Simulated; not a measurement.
Phonons of a relaxed structure of Ir by density-functional perturbation theory (low response-accuracy setting, no LO–TO term) at Γ and zone-boundary points with q components 0 or ½ of the primitive reciprocal vectors. The numbers are results of PBE (plane waves to 420 eV, PAW, scalar-relativistic), not measurements. Γ-centred k-mesh 22×22×22, Fermi–Dirac smearing 0.05 eV. The values are rounded to 5 cm⁻¹; in metals and narrow-gap cells they move by 10 % and more with mesh and smearing.

```
CELL_PARAMETERS angstrom
      0.00000     1.93542     1.93542
      1.93542     0.00000     1.93542
      1.93542     1.93542     0.00000
ATOMIC_POSITIONS crystal
  Ir 0.00000 0.00000 0.00000
```

Space group Fm-3m (No. 225), fcc (Cu type).

| q | wavenumbers (cm⁻¹; i marks imaginary) |
|---|---|
| Γ | 0 (×3) |
| L (½, 0, 0) | 110 (×2), 190 |
| X (½, ½, 0) | 140 (×2), 180 |

Task: What do these wavenumbers say about the structure?

Result: No instability shows at these points (nothing beyond 15i cm⁻¹, the threshold used here). Other wavevectors were not sampled, so this does not prove stability.

No spin polarisation in the result.
